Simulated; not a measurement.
**Settings compared: TePb2Se2**

The input file (plane waves):

```yaml
crystal:
  lattice:
    - [4.212641, 0.0, 0.0]
    - [-2.10632, 3.64826, 0.0]
    - [-2.10632, 1.216087, 9.781151]
  atoms:
    - { symbol: Pb, position: [0.39806, 0.60194, 0.19418] }
    - { symbol: Pb, position: [0.60194, 0.39806, 0.80582] }
    - { symbol: Se, position: [0.2116, 0.7884, 0.6348] }
    - { symbol: Se, position: [0.7884, 0.2116, 0.3652] }
    - { symbol: Te, position: [0.0, 0.0, 0.0] }
  symmetry: { tolerance: 0.0003 }
kpoints:
  mp_grid: { grid: [5, 5, 5], shift: [0, 0, 0] }
magnetization:
  spin_polarized: false
scf:
  occupations: { method: fermi_dirac }
hamiltonian:
  pseudopotentials: { kind: paw }
  xc: pbe
basis:
  ecutwfc: 420
output:
  forces: true
  stress: true
  eigenvalues: true
```

Run with:

```bash
dft run input.yaml --threads 1 --pin off --max-ram 2560MiB --backend cpu --events-out ev --progress --plain --runs-dir out
```

Origin of the cell: a known structure type with other elements, at an estimated volume, so it need not be a known compound.

The smearing width isn't typed, so it takes its default of 0.1 eV.

Output of this run (shortened):

```
Warning: crystal.lattice misses the space group found at crystal.symmetry.tolerance 3.0e-4 in a digit that the deck types, which is why this is a warning: making the lattice exact moves one o […]
Pseudopotentials: kind: paw
Pseudopotential: Pb, paw, valence charge 14, recommended cutoff 420 eV (normal), Pb.paw
Pseudopotential: Se, paw, valence charge 16, recommended cutoff 420 eV (normal), Se.paw
Pseudopotential: Te, paw, valence charge 16, recommended cutoff 420 eV (normal), Te.paw
Functional definition: PBE
  exchange = pbe_x(kappa = kappa, mu = beta*pi^2/3)
  correlation = pbe_c(beta = beta)
Crystal: 5 atoms, lattice volume = 150.325 Å³
Basis set: ecut = 420 eV, 2901 PW (Γ), exchange–correlation on 60×60×144 points (8 copies of the dense FFT grid, shifted against one another)
Bands: 46, of which v1, the nominal top of the filled ones, is band 38 counted from 1 (37 counted from 0)
Symmetry: 12 space group operations
[… 8 lines left out …]
Initial density: superposition of atomic densities (neutral atoms: chi_scale 0, normalization atom), corrected by the library's trained network
Functional: x = pbe(κ = 0.804, μ = 0.219515), c = pbe(β = 0.066725)
SCF iter   1: F=—  HF=-41731.579198 eV  Δρ=1.71e-3  dr2=9.60e-3  defer=1
SCF iter   2: F=—  HF=-41731.575593 eV  Δρ=9.20e-4  dr2=2.72e-3  defer=1
SCF iter   3: F=—  HF=-41731.574991 eV  Δρ=4.09e-4  dr2=6.07e-4  defer=1
SCF iter   4: F=—  HF=-41731.574874 eV  Δρ=1.52e-4  dr2=1.43e-4  defer=1
SCF iter   5: F=—  HF=-41731.574852 eV  Δρ=3.09e-5  dr2=1.67e-6  defer=1
SCF iter   6: F=—  HF=-41731.574853 eV  Δρ=1.06e-5  dr2=2.95e-7  defer=1
SCF iter   7: F=-41731.574853 eV  HF=-41731.574853 eV  Δρ=2.63e-6  dr2=1.64e-8
SCF 1 converged in 7 iterations: F = -41731.574853 eV  dr2 = 1.64e-8
SCF converged after 7 iterations
Free energy (F): -41731.574853 eV
Harris-Foulkes:  -41731.574853 eV  (|F-HF|=2.93e-9)
Internal energy: -41731.461435 eV  (E = F + TS)
E sigma→0 (E₀):  -41731.518144 eV
Entropy (-TS):   -0.113418 eV (-22.684 meV/atom)
Fermi energy:    8.184585 eV
--- Per-component energies (eV) ---
  E_band       = -1143.325255
  E_kinetic    = 994.123916
  E_local      = -8471.103239  (includes V_loc(G=0)·N_el)
  E_nonlocal   = -799.357895
  E_hartree    = 4156.604147
  E_xc         = -772.418768
  E_vxc        = -563.127216  (∫ρ·V_xc dr)
  E_paw        = -29299.505996  (= ΣΔE_a)
  E_vpaw       = -617.062470  (= ΣTr[D̂ρ^β])
  E_aug_tail   = -0.001280  (compensation charges beyond the density's cutoff)
  E_ewald      = -7539.802321
  E_smearing   = -0.113418  (= −TS)
  Σ components = -41731.574853   (vs F -41731.574853, Δ=0.00e0)
--- Forces (eV/Å), atoms counted from 1 ---
  atom   1  Pb     0.000000     0.000000     1.455667
  atom   2  Pb    -0.000000    -0.000000    -1.455667
  atom   3  Se     0.000000     0.000000     0.201429
  atom   4  Se    -0.000000    -0.000000    -0.201429
  atom   5  Te     0.000000     0.000000     0.000000
  max |Σ_I F_I| component: 2.78e-17 eV/Å
--- Stress (GPa, compression-positive) ---
        2.864934      -0.000000      -0.000000
       -0.000000       2.864934      -0.000000
       -0.000000      -0.000000       1.451076
  P = ⅓ Tr σ = 2.3936 GPa (23.936 kbar)
```

The same input was run again with these changes:

1. `scf.convergence.dr2_threshold` default → 1.0e-05
2. `magnetization` { spin_polarized: false } → { spin_polarized: true } (starts: flip); `kpoints.mp_grid.grid` [5, 5, 5] → [6, 6, 6]; `scf.n_extra_bands` default → 8; typed moments: none
3. `hamiltonian.pseudopotentials` { kind: paw } → { kind: paw, source: jth }; `scf.mixing.algorithm` default → anderson; `scf.mixing.beta` default → 0.9; `scf.mixing.ndim` default → 16; `scf.occupations.method` fermi_dirac → cold; `scf.occupations.width` default → 0.3
4. `kpoints.mp_grid.grid` [5, 5, 5] → [5, 4, 6]; `scf.max_iter` default → 80

| run | end | SCF iterations | P (GPa) | max force component (eV/Å) | gap on mesh (eV) | moment (μB) | ΔE(σ→0) (meV/atom) |
| --- | --- | --- | --- | --- | --- | --- | --- |
| base | converged | 7 | 2.39 | 1.456 | none | – | 0 |
| 1 | converged | 6 | 2.39 | 1.456 | none | – | 0.00 |
| 2 | converged | 14 | 2.42 | 1.487 | none | 0.00 | -0.22 |
| 3 | converged | 10 | 2.17 | 1.496 | – | – | – |
| 4 | converged | 7 | 2.32 | 1.428 | none | – | -4.00 |

Energies are compared only where functional, datasets, charge and starting cell are the same.

Not properties of the system: run 3 (too coarse or loose: `scf.occupations.width` = 0.3), run 4 (a mesh that breaks the symmetry).

Caveats of the base run: no spin-orbit coupling, though heavy elements are present; the k mesh is coarse if the cell is a metal.

Run 1: the SCF threshold is loose for forces.
Run 2: spin is on but no moment was typed.
Run 3: the cutoff lies below the datasets' advice; wide smearing.
Run 4: the k mesh keeps only part of the crystal's symmetry.

The base run ran for 6.8 s on 1 thread of Arm Neoverse V2 (shared host), peak memory 0.46 GiB, from the program's own first density.
